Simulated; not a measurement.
The start is a generated cell, Fe placed in the AFLOW prototype A_hP4_194_f (as in C). Cell shape, volume and atoms are optimised at zero target pressure with r2SCAN (plane waves to 500 eV, PAW, scalar-relativistic). The first steps use a coarse 12×12×6 k-mesh.

Initial structure:
```yaml
crystal:
  lattice:
    - [3.19886, 0.00000, 0.00000]
    - [-1.59943, 2.77029, 0.00000]
    - [0.00000, 0.00000, 5.33526]
  atoms:
    - { symbol: Fe, position: [0.33333, 0.66667, 0.05995] }
    - { symbol: Fe, position: [0.66667, 0.33333, 0.55995] }
    - { symbol: Fe, position: [0.66667, 0.33333, 0.94005] }
    - { symbol: Fe, position: [0.33333, 0.66667, 0.44005] }
```
Spin-polarised start, with parallel moments on Fe.

Energy released: about 1.8 eV/atom
Volume change: +6.9 %, from 11.82 to 12.64 Å³/atom
Band gap at the end: no gap (metallic)
Optimiser moves: 26

Final values are on a 21×21×5 k-mesh of the relaxed cell. The start holds a very short contact (Fe–Fe 1.95 Å). Spin state reached: ferromagnetic (net 2.83 μB/atom), from parallel starting moments; other spin orders were not run from this start. r2SCAN tends to overstate moments in metals.

The run could not lose the symmetry of its start, so the end can be a saddle point.

The relaxed structure here is a generated cell of Fe: the first start was made by placing the elements on the sites of a structure type, and the end was not matched to a known phase here, so it may be hypothetical. Known forms of Fe include space group No. 229.
